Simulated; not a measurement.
Mg2Sn in space group Fddd (No. 70; Mg on 16f, Sn on 8a) at seven volumes, the unnamed program at the LDA level (PAW), shape and atoms relaxed at each. One row is withheld.

```csv
V (Å³/atom),P (GPa)
19.983,5.65
20.641,3.45
21.300,?
21.959,0.00
22.618,-1.35
23.276,-2.50
23.935,-3.46
```

### Question
Fit the shown pressures and predict the withheld one.

### Answer
P = (3/2)B₀(x^(7/2) − x^(5/2))[1 + (3/4)(B′ − 4)(x − 1)] with x = (V₀/V)^(2/3). Least squares on the six rows gives V₀ = 21.957 Å³/atom, B₀ = 48.6 GPa, B′ = 4.44. At V = 21.300, x = 1.0205 and P = 1.58 GPa. The run itself gave 1.59 GPa.

The first step of the workflow began from a Materials Project structure, measured or hypothetical; the Crystallography Open Database copy checked does not list it. COD files the formula under space group No. 225, 227, so this cell is another polymorph or a model. Whether it is the stable phase at ambient conditions was not checked. Symmetry was held in the LDA relaxation; its stability against distortions is not shown here. Scalar-relativistic: spin–orbit coupling is off unless named, which matters more the heavier the elements.

Potentials: the later of the program's two PAW sets.
